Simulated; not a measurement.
**Settings compared: NaCaSc**

Run with:

```bash
dft run input.yaml --threads 1 --pin off --max-ram 2560MiB --backend cpu --events-out ev --progress --plain --runs-dir out
```

input.yaml:

```yaml
crystal:
  lattice:
    - [-0.02444194, 4.33399091, 0.062238]
    - [4.26934612, -0.02444194, -0.00743973]
    - [2.13611956, 2.04044119, -8.24191774]
  atoms:
    - { symbol: Sc, position: [0.487068, 0.004506, 0.002639] }
    - { symbol: Sc, position: [0.990811, 0.448285, 0.011887] }
    - { symbol: Ca, position: [0.306368, 0.347162, 0.360627] }
    - { symbol: Ca, position: [0.668596, 0.63471, 0.65516] }
    - { symbol: Na, position: [0.120802, 0.15727, 0.74075] }
    - { symbol: Na, position: [0.893801, 0.876541, 0.260352] }
kpoints:
  mp_grid: { grid: [4, 4, 2], shift: [0.5, 0.5, 0.0] }
magnetization:
  spin_polarized: false
scf:
  occupations: { method: gaussian, width: 0.0258 }
hamiltonian:
  pseudopotentials: { kind: paw }
  xc: r2scan
basis:
  ecutwfc: 500
output:
  forces: true
  stress: true
  eigenvalues: true
```

Origin of the cell: a known structure type with other elements, at an estimated volume, so it need not be a known compound.

Output of this run (shortened):

```
SCF iter   1: F=—  HF=-10897.938864 eV  Δρ=1.19e-2  dr2=4.16e-1  dr2_τ=1.46e-2
SCF iter   2: F=—  HF=-10898.058258 eV  Δρ=4.61e-3  dr2=3.27e-2  dr2_τ=4.12e-3  defer=16
SCF iter   3: F=—  HF=-10898.061409 eV  Δρ=2.83e-3  dr2=1.29e-2  dr2_τ=2.95e-4  defer=16
SCF iter   4: F=—  HF=-10898.063834 eV  Δρ=6.17e-4  dr2=6.61e-4  dr2_τ=2.97e-5  defer=16
SCF iter   5: F=—  HF=-10898.063976 eV  Δρ=2.46e-4  dr2=1.67e-4  dr2_τ=5.81e-6  defer=16
SCF iter   6: F=—  HF=-10898.063993 eV  Δρ=1.45e-4  dr2=5.95e-5  dr2_τ=2.95e-6  defer=16
SCF iter   7: F=—  HF=-10898.064167 eV  Δρ=5.03e-5  dr2=5.86e-6  dr2_τ=2.37e-7  defer=16
SCF iter   8: F=—  HF=-10898.064168 eV  Δρ=1.40e-5  dr2=4.78e-7  dr2_τ=7.16e-9  defer=16
SCF iter   9: F=-10898.064168 eV  HF=-10898.064168 eV  Δρ=3.56e-6  dr2=4.73e-8  dr2_τ=8.99e-10
SCF 1 converged in 9 iterations: F = -10898.064168 eV  dr2 = 4.73e-8
SCF converged after 9 iterations
Free energy (F): -10898.064168 eV
Harris-Foulkes:  -10898.064168 eV  (|F-HF|=1.92e-8)
Internal energy: -10898.062236 eV  (E = F + TS)
E sigma→0 (E₀):  -10898.063202 eV
Entropy (-TS):   -0.001932 eV (-0.322 meV/atom)
Fermi energy:    7.480198 eV
--- Per-component energies (eV) ---
  E_band       = -1111.418134
  E_kinetic    = 1323.576935
  E_local      = -6062.576868  (includes V_loc(G=0)·N_el)
  E_nonlocal   = 528.294948
  E_hartree    = 2149.697487
  E_xc         = -545.806286
  E_vxc        = -778.630846  (∫ρ·V_xc dr)
  E_paw        = -4192.167975  (= ΣΔE_a)
  E_vpaw       = -472.541486  (= ΣTr[D̂ρ^β])
  E_aug_tail   = -0.000001  (compensation charges beyond the density's cutoff)
  E_vtau       = 51.068382  (kinetic-family band-sum trace: ∫τ·v_τ [+ j·A + Jᵃ·Aᵃ] dr)
  E_ewald      = -4098.109628
  E_core_change = -0.970849  (= ΣΔE_core)
  E_smearing   = -0.001932  (= −TS)
  Σ components = -10898.064168   (vs F -10898.064168, Δ=0.00e0)
--- Forces (eV/Å), atoms counted from 1 ---
  atom   1  Sc    -0.861647     0.353589     0.021181
  atom   2  Sc     1.458731    -0.206309     0.273143
  atom   3  Ca    -0.431508     0.460811     0.085297
  atom   4  Ca     0.957155    -0.119867     0.123300
  atom   5  Na    -0.951522    -0.033132     0.456656
  atom   6  Na    -0.171201    -0.455084    -0.959563
  max |Σ_I F_I| component: 1.29e-5 eV/Å
--- Stress (GPa, compression-positive) ---
        8.266176       0.335508       0.516125
        0.335508      10.274122      -0.556144
        0.516125      -0.556144      10.515110
  P = ⅓ Tr σ = 9.6851 GPa (96.851 kbar)
```

The same input was run again with these changes:

1. `scf.occupations.method` gaussian → fermi_dirac; `scf.occupations.width` 0.0258 → 0.01; `hamiltonian.xc` r2scan → revpbe
2. `scf.n_extra_bands` default → 32; `scf.occupations.method` gaussian → cold; `scf.occupations.width` 0.0258 → 0.2
3. `basis.ecutwfc` 500 → "200 eV"
4. `kpoints.mp_grid.grid` [4, 4, 2] → [4, 3, 3]; `scf.max_iter` default → 75

```json
{"run": "base", "end": "converged", "SCF iterations": "9", "P (GPa)": "9.69", "max force component (eV/Å)": "1.459", "moment (μB)": "–", "ΔE(σ→0) (meV/atom)": "0"}
{"run": "1", "end": "converged", "SCF iterations": "9", "P (GPa)": "10.45", "max force component (eV/Å)": "1.558", "moment (μB)": "–", "ΔE(σ→0) (meV/atom)": "–"}
{"run": "2", "end": "converged", "SCF iterations": "9", "P (GPa)": "9.76", "max force component (eV/Å)": "1.511", "moment (μB)": "–", "ΔE(σ→0) (meV/atom)": "0.99"}
{"run": "3", "end": "converged", "SCF iterations": "10", "P (GPa)": "9.39", "max force component (eV/Å)": "1.562", "moment (μB)": "–", "ΔE(σ→0) (meV/atom)": "2220.19"}
{"run": "4", "end": "converged", "SCF iterations": "10", "P (GPa)": "9.87", "max force component (eV/Å)": "1.518", "moment (μB)": "–", "ΔE(σ→0) (meV/atom)": "14.16"}
```

Energies are compared only where functional, datasets, charge and starting cell are the same.


Caveats of the base run: the k mesh is coarse if the cell is a metal.

Run 1: forces of this functional can be a tenth off on datasets made under PBE.
Run 2: wide smearing.
Run 3: the cutoff lies below the datasets' advice.

Time of the base run: 15 s of wall time on 1 CPU thread(s) of a shared host, from the program's own first density.
